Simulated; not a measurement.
Al2HgSe4:
Space group I-4 (No. 82); a = 5.730 Å, b = 5.730 Å, c = 10.775 Å, α = 90.00°, β = 90.00°, γ = 90.00°

| atom | site | symmetry | x | y | z |
|---|---|---|---|---|---|
| Al | 2d | -4.. | 0.5000 | 0.0000 | 0.2500 |
| Al | 2b | -4.. | 0.0000 | 0.0000 | 0.5000 |
| Hg | 2a | -4.. | 0.0000 | 0.0000 | 0.0000 |
| Se | 8g | 1 | 0.2608 | 0.2772 | 0.1401 |
(The calculation used a cell of 7 atoms; values per cell refer to that cell.)

Relaxed with PBEsol. 

**Question.** HSE06 on this cell (PAW) gives a gap of 2.46 eV. What does PBEsol give?

**Answer.** 1.47 eV.

Cost on shared cores: the PBEsol run (SCF on a 7×7×7 mesh, then bands and DOS) about 4 core-minutes (a rough figure), the HSE06 run (SCF on 4×4×4, then a few points) about 9 core-minutes (a rough figure); the tasks are unlike.

The workflow started from a Materials Project entry (that database holds measured and hypothetical structures alike); the Crystallography Open Database files this formula in space group No. 82, but the cells were not matched. Its standing as an ambient phase is unchecked. Symmetry was held in the PBEsol relaxation; its stability against distortions is not shown here. Spin–orbit coupling is left out wherever it is not named.

Potentials: the later of the program's two PAW sets.

The program is a plane-wave DFT code.
